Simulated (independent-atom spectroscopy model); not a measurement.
# CsMnI₃: photoelectron survey

Material: CsMnI₃, density 4.672 g/cm³ (from a cell in the Crystallography Open Database). Simulated without chemical shifts from Dirac-Slater cross sections, dipole angular factors and TPP-2M paths; analyser transmission is flat. The TPP-2M gap parameter is set to 0, which shortens the paths if the solid is an insulator. At this photon energy non-dipole terms are ignored and TPP-2M is extrapolated. Listed are full shells bound by more than 14 eV, with kinetic energy above 150 eV and area above 1 % of the strongest (a doublet is listed only if both partners pass the cuts on binding and kinetic energy, and then whole if its stronger partner passes 1 %); Auger lines and the 2s levels of N, O and F are left out, and shallow levels are bands in real solids.

Input settings:

```yaml
task: "xps"
elements: ["Cs", "Mn", "I"]
counts: [1, 1, 3]
density: 4.672   # g/cm^3
photon_energy: 2984.3   # eV
source_analyser_angle: 54.7   # deg
valence_electrons: 29
tpp_gap_parameter: 0.0   # eV
```

Conditions: photon energy 2984.3 eV, 54.7° between source and analyser.

Peaks as binding energy (eV) (assignment, relative intensity): 47.2 (Mn 3p, 3.1), 48.9 (I 4d5/2, 15.7), 50.6 (I 4d3/2, 11.1), 77.5 (Cs 4d5/2, 6.9), 79.8 (Cs 4d3/2, 4.9), 82.3 (Mn 3s, 2.4), 123.0 (I 4p, 37.3), 161.3 (Cs 4p3/2, 9.4), 172.4 (Cs 4p1/2, 5.0), 186.0 (I 4s, 12.1), 232.3 (Cs 4s, 4.5), 619.3 (I 3d5/2, 92.6), 630.8 (I 3d3/2, 65.1), 638.7 (Mn 2p3/2, 14.6), 649.9 (Mn 2p1/2, 7.6), 726.6 (Cs 3d5/2, 36.9), 740.5 (Cs 3d3/2, 25.9), 769.1 (Mn 2s, 13.3), 875.0 (I 3p3/2, 100.0), 931.0 (I 3p1/2, 51.2), 1003.0 (Cs 3p3/2, 35.6), 1071.0 (Cs 3p1/2, 18.0), 1072.0 (I 3s, 38.5), 1211.0 (Cs 3s, 13.0).

Task: How do the shares of the listed intensity compare with the atomic fractions?

Result: I: 67.8 % of the intensity, 60.0 % of the atoms; Cs: 25.6 % of the intensity, 20.0 % of the atoms; Mn: 6.6 % of the intensity, 20.0 % of the atoms. Subshell cross sections and mean free paths differ from peak to peak.
